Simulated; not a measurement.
# Mg2Si (antifluorite type, space group Fm-3m), scan of one atom of the cell

Mg2Si (antifluorite type, space group Fm-3m)

```
CELL_PARAMETERS angstrom
      0.00000     3.18221     3.18221
      3.18221     0.00000     3.18221
      3.18221     3.18221     0.00000
ATOMIC_POSITIONS crystal
  Si 0.00000 0.00000 0.00000
  Mg 0.25000 0.25000 0.25000
  Mg 0.75000 0.75000 0.75000
```

Scan: atom 1 (Si, nearest neighbour Mg at 2.756 Å; its periodic images, 4.5 Å or more away, move with it) is displaced towards the nearest neighbour, direction (-0.577, -0.577, -0.577) in Cartesian axes, by s. The other atoms stay.

Calculation: PBE (plane waves to 420 eV, PAW, scalar-relativistic). k mesh 7×7×7 (Γ-centred), Fermi-Dirac smearing 0.05 eV. The energy includes the smearing's −TS. Stress and pressure are positive under compression. F∥ is the force on the atom along that direction. Mg2Si was relaxed with its symmetry unable to fall. The PAW data are the program's earlier set. The zero of ΔE is the undisplaced structure.

```json
[
 {"s (Å)": "-0.280", "ΔE (eV/cell)": "0.2044", "F∥ (eV/Å)": "1.563", "P (GPa)": "1.49"},
 {"s (Å)": "-0.224", "ΔE (eV/cell)": "0.1275", "F∥ (eV/Å)": "1.190", "P (GPa)": "0.94"},
 {"s (Å)": "-0.168", "ΔE (eV/cell)": "0.0703", "F∥ (eV/Å)": "0.859", "P (GPa)": "0.52"},
 {"s (Å)": "-0.112", "ΔE (eV/cell)": "0.0308", "F∥ (eV/Å)": "0.556", "P (GPa)": "0.22"},
 {"s (Å)": "-0.056", "ΔE (eV/cell)": "0.0076", "F∥ (eV/Å)": "0.273", "P (GPa)": "0.04"},
 {"s (Å)": "0.000", "ΔE (eV/cell)": "0.0000", "F∥ (eV/Å)": "0.000", "P (GPa)": "-0.02"},
 {"s (Å)": "0.056", "ΔE (eV/cell)": "0.0076", "F∥ (eV/Å)": "-0.273", "P (GPa)": "0.04"},
 {"s (Å)": "0.112", "ΔE (eV/cell)": "0.0308", "F∥ (eV/Å)": "-0.556", "P (GPa)": "0.22"},
 {"s (Å)": "0.168", "ΔE (eV/cell)": "0.0703", "F∥ (eV/Å)": "-0.859", "P (GPa)": "0.52"},
 {"s (Å)": "0.224", "ΔE (eV/cell)": "0.1275", "F∥ (eV/Å)": "-1.190", "P (GPa)": "0.94"},
 {"s (Å)": "0.280", "ΔE (eV/cell)": "0.2044", "F∥ (eV/Å)": "-1.563", "P (GPa)": "1.49"}
]
```

Derived quantities:

The energy at s = 0.280 Å comes out as 204.4 meV/cell, the force along the line at s = -0.280 Å is 1.56 eV/Å and the force constant k = d²E/ds² at s = 0 (finite differences) is 4.85 eV/Å². Symmetry of the curve: even: the same for both signs. Shape of the curve: a single well with its minimum at or next to zero displacement. Harmonic estimate at the end of the scan: ½ks² = 190.3 meV/cell against the computed 204.4 meV/cell, so the well is stiffer than harmonic there.

(A displaced cell: forces are minus the slopes of the energy, force constants its curvatures, and phonons follow from these.)
